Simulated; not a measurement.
# Cu started on a Ti site and an O vacancy, 1.98 Å apart on the ideal sites in rutile TiO2, 71 atoms, charge −1

These are results of DFT, PBEsol, PAW, plane waves, not measurements.

Command:

```sh
dft run in.yaml --threads 2 --pin off --max-ram 20900MiB --runs-dir r --events-out ev --progress --plain --backend cuda --devices 0, --max-vram 18GiB
```

The input less its lattice and atoms:

```yaml
crystal:
  symmetry: { detect: false }
kpoints:
  mp_grid: { grid: [1, 1, 1], shift: [0.25, 0.25, 0.25] }
hamiltonian:
  xc: pbesol
total_charge: -1
scf:
  occupations: { method: fermi_dirac, width: 0.01 }
relax:
  f_tol: 0.03
  max_steps: 80
  escape_saddle: false
  adjacent_minimum: "off"
output:
  forces: true
  eigenvalues: true
  populations: true
  charged_corrections: { epsilon: 100 }
  write_density: true
  write_potential: true
  elf: true
  volumetric_format: npy
```

Start:

```
Ti Cu O
1.0
     9.18283    0.00000    0.00000
     0.00000    9.18283    0.00000
     0.00000    0.00000    8.81661
Ti Cu O
23 1 47
Direct
  0.00221 0.99886 0.00186
  0.00375 0.99721 0.33240
  0.99696 0.00057 0.66854
  0.00121 0.50352 0.99924
  0.00233 0.50064 0.33124
  0.99853 0.50117 0.66800
  0.49665 0.00203 0.00332
  0.49955 0.00170 0.33464
  0.49913 0.99900 0.66381
  0.49966 0.49756 0.99960
  0.49672 0.50027 0.66225
  0.25064 0.25356 0.16606
  0.24940 0.24772 0.49960
  0.25030 0.24802 0.83508
  0.24925 0.75015 0.16770
  0.25711 0.75336 0.50372
  0.24907 0.75068 0.83290
  0.75209 0.25219 0.16610
  0.74847 0.25200 0.50043
  0.74765 0.24429 0.83458
  0.75042 0.74861 0.16412
  0.74790 0.75087 0.50014
  0.75101 0.75285 0.83494
  0.49766 0.49986 0.33001
  0.14997 0.15466 0.99810
  0.15459 0.15355 0.33242
  0.15197 0.15266 0.66775
  0.15409 0.65427 0.00116
  0.15354 0.65302 0.33509
  0.15201 0.65158 0.66480
  0.65274 0.15033 0.00014
  0.65488 0.15589 0.33404
  0.65002 0.14861 0.66337
  0.65719 0.64966 0.99921
  0.65248 0.65342 0.66364
  0.34666 0.35331 0.00180
  0.34712 0.35063 0.33441
  0.34360 0.34730 0.66696
  0.34723 0.84476 0.00060
  0.34881 0.84898 0.33313
  0.34956 0.84458 0.66573
  0.84827 0.35390 0.99540
  0.84722 0.34699 0.33664
  0.84915 0.34720 0.66698
  0.84874 0.84940 0.99808
  0.84745 0.84799 0.33095
  0.85163 0.84732 0.66761
  0.09765 0.40421 0.16602
  0.09644 0.40053 0.49833
  0.09768 0.40109 0.83390
  0.09549 0.90219 0.16856
  0.09483 0.90176 0.49781
  0.10107 0.90504 0.83344
  0.59513 0.40011 0.16784
  0.59797 0.40482 0.49930
  0.59356 0.39934 0.83491
  0.59812 0.90185 0.16809
  0.59786 0.90045 0.50438
  0.59675 0.90226 0.83096
  0.40248 0.10018 0.16839
  0.40122 0.09481 0.50014
  0.40084 0.09803 0.83605
  0.39994 0.59963 0.16557
  0.40464 0.59755 0.49917
  0.40144 0.59531 0.83075
  0.90048 0.09859 0.16791
  0.89929 0.09641 0.50255
  0.90186 0.09591 0.83114
  0.90458 0.59690 0.16428
  0.90221 0.59982 0.50493
  0.90412 0.59418 0.83556
```

Steps:

| step | energy less the first (eV) | largest force component (eV/Å) |
| --- | --- | --- |
| start | 0.000 | 2.074 |
| 1 | -1.248 | 1.725 |
| 2 | -2.277 | 2.556 |
| 3 | -2.645 | 0.516 |
| 4 | -2.702 | 0.443 |
| 5 | -2.809 | 0.125 |
| 6 | -2.817 | 0.056 |
| 7 | -2.819 | 0.045 |
| 8 | -2.821 | 0.035 |
| 9 | -2.822 | 0.037 |
| 10 | -2.823 | 0.028 |

End:

```xyz
71
Lattice="9.1828 0.0000 0.0000 0.0000 9.1828 0.0000 0.0000 0.0000 8.8166" Properties=species:S:1:pos:R:3 pbc="T T T"
Ti    0.0876    0.0652    0.0047
Ti    0.0234    0.0222    2.9480
Ti    0.0609    0.0924    5.8948
Ti    9.1644    4.5853    8.8092
Ti    9.1674    4.5877    2.9376
Ti    9.1615    4.5756    5.8790
Ti    4.5687    0.0023    8.8107
Ti    4.5921    9.1563    2.9336
Ti    4.5693    9.1749    5.8759
Ti    4.5929    4.5629    0.0696
Ti    4.5597    4.6026    5.8018
Ti    2.3141    2.3262    1.5069
Ti    2.3220    2.3206    4.3732
Ti    2.3131    2.3320    7.3467
Ti    2.3416    6.8325    1.4734
Ti    2.3070    6.8532    4.4063
Ti    2.3052    6.8605    7.3492
Ti    6.8541    2.3194    1.4787
Ti    6.8267    2.3345    4.4064
Ti    6.8512    2.3132    7.3508
Ti    7.0568    7.0583    1.2985
Ti    7.0585    7.0581    4.5770
Ti    6.7389    6.7643    7.3464
Cu    4.5477    4.5449    2.9422
O     1.4165    1.4143    8.8027
O     1.3719    1.3726    2.9389
O     1.4152    1.4160    5.8904
O     1.3566    5.9854    8.8008
O     1.3830    5.9713    2.9392
O     1.3529    5.9881    5.8922
O     5.9869    1.3530    8.8008
O     5.9719    1.3827    2.9387
O     5.9849    1.3563    5.8933
O     6.0178    6.0169    0.0696
O     6.0172    6.0172    5.8101
O     3.2003    3.2001    0.0047
O     3.1399    3.1381    2.9390
O     3.1995    3.2019    5.8725
O     3.1627    7.8224    8.8048
O     3.1595    7.8082    2.9397
O     3.1614    7.8249    5.8876
O     7.8249    3.1618    8.8064
O     7.8077    3.1600    2.9385
O     7.8226    3.1638    5.8896
O     7.8001    7.8010    8.7136
O     7.7044    7.7033    2.9392
O     7.7995    7.8002    5.9815
O     0.8914    3.7030    1.4692
O     0.8912    3.7041    4.4091
O     0.9035    3.6997    7.3464
O     0.8521    8.2643    1.4613
O     0.8499    8.2638    4.4155
O     0.9056    8.2990    7.3439
O     5.5764    3.6752    1.3823
O     5.5750    3.6848    4.4967
O     5.5230    3.7227    7.3516
O     5.4888    8.2188    1.4936
O     5.4886    8.2175    4.3849
O     5.4598    8.2383    7.3473
O     3.7030    0.8902    1.4701
O     3.7036    0.8915    4.4081
O     3.6984    0.9045    7.3460
O     3.6848    5.5712    1.3839
O     3.6760    5.5798    4.4927
O     3.7257    5.5239    7.3430
O     8.2655    0.8506    1.4596
O     8.2640    0.8507    4.4143
O     8.2989    0.9056    7.3472
O     8.2191    5.4882    1.4930
O     8.2173    5.4874    4.3838
O     8.2384    5.4608    7.3487
```

The run converged.

Time: 41 s of wall time on one NVIDIA H100 with 2 processor threads, on a host shared with other runs; peak host memory 1.5 GiB.

Q: How much energy did the relaxation gain, and which atom moved most?

A: 2.82 eV in 10 steps, from a start with small random displacements; atom 22 (Ti) moved 0.30 Å, the median atom 0.06 Å (drift of the whole cell removed).

The one k point has no symmetry partners, which can distort the end along one axis.
